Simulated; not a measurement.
Hf₂AlB₂:
```cif
data_AlB2Hf2
_chemical_formula_sum 'Hf2 Al1 B2'
_space_group_name_H-M_alt 'P 1'
_space_group_IT_number 1
_cell_length_a 3.13290
_cell_length_b 3.13290
_cell_length_c 8.07590
_cell_angle_alpha 90.000
_cell_angle_beta 90.000
_cell_angle_gamma 120.000
loop_
_space_group_symop_operation_xyz
  'x, y, z'
loop_
_atom_site_label
_atom_site_type_symbol
_atom_site_fract_x
_atom_site_fract_y
_atom_site_fract_z
_atom_site_occupancy
Hf1 Hf 0.33333 0.66667 0.70751 1
Hf2 Hf 0.33333 0.66667 0.29249 1
Al1 Al 0.00000 0.00000 0.00000 1
B1 B 0.00000 0.00000 0.50000 1
B2 B 0.66667 0.33333 0.50000 1
```

Relaxed with PBEsol.

Task: Decompose the optical modes at the zone centre into irreducible representations, and say which are infrared and Raman allowed.

Result: Point group -6m2: Γ_opt = A1' + 3A2'' + 3E' + E''. Infrared: A2'', E'. Raman: A1', E', E''.

Task: Assign frequencies (DFPT, DFT-PBEsol with PAW potentials).

Result: E'' 133, E' 158, A1' 169, A2'' 305, E' 460, A2'' 494, A2'' 591, E' 827 cm⁻¹.

Space group P-6m2. The start of the workflow was typed in or built on a structure type; neither database checked (COD, Materials Project) lists it. Its standing as an ambient phase is unchecked. Symmetry was held in the PBEsol relaxation; its stability against distortions is not shown here. The run is not spin-polarised. As this level gives no gap, phonon frequencies hold no LO–TO term and depend on the k-mesh and smearing (Fermi–Dirac, 0.1 eV here). Spin–orbit coupling is left out wherever it is not named.

Potentials: the earlier of the program's two PAW sets. The files were generated under PBE; for other functionals the program regenerates the frozen cores, and for LDA and PBEsol the local potential too.
